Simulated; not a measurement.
## BiBrO, a known structure type with other elements, at an estimated volume

```
Bi O Br
1.0
     3.97501    0.00000    0.00000
     0.00000    3.97501    0.00000
     0.00000    0.00000    7.52811
Bi O Br
2 2 2
Direct
  0.00000 0.50000 0.17000
  0.50000 0.00000 0.83000
  0.00000 0.00000 0.00000
  0.50000 0.50000 0.00000
  0.00000 0.50000 0.64500
  0.50000 0.00000 0.35500
```

Level: r2SCAN, no spin polarisation; 500 eV; 7×7×4 Γ-centred mesh; fermi-dirac occupations (width 0.0212 eV); the program, fixed geometry.

- Stress: The pressure is 0.3 GPa (compression positive), so with the atoms held at these fractions the cell is close to zero pressure; the forces are large, so a full relaxation may end otherwise. The principal stresses -0.2, -0.2, 1.1 GPa differ, so its shape would change too.
- Contacts: Bi–O at 2.36 Å: least valence density 0.42 e/Å³ and ELF 0.23 there. Br–Bi at 3.14 Å: least valence density 0.18 e/Å³ and ELF 0.17 there, a closed-shell (ionic or weak) contact. Br–O at 3.33 Å: least valence density 0.08 e/Å³ and ELF 0.04 there, a closed-shell (ionic or weak) contact. These are pseudo-fields; inside the PAW spheres they differ from the all-electron ones.
- Electronic structure: The gap is 2.49 eV, indirect (the least direct gap found is 2.74 eV).
- Formation energy: -1.21 eV an atom against the elements' usual phases (free molecules for gases, crystals otherwise, with no correction for O₂ or N₂), so it is bound against them; other compounds may still compete. Relaxing would lower it.

Origin: a known structure type with other elements, at an estimated volume, so it need not be a known compound. Caveats: no spin-orbit coupling, which can shift this gap by tenths of an eV.

Time and hardware: the run behind this (6 atoms in its input) needed 99 s of wall time on one thread (processor not recorded). The program was a development build.
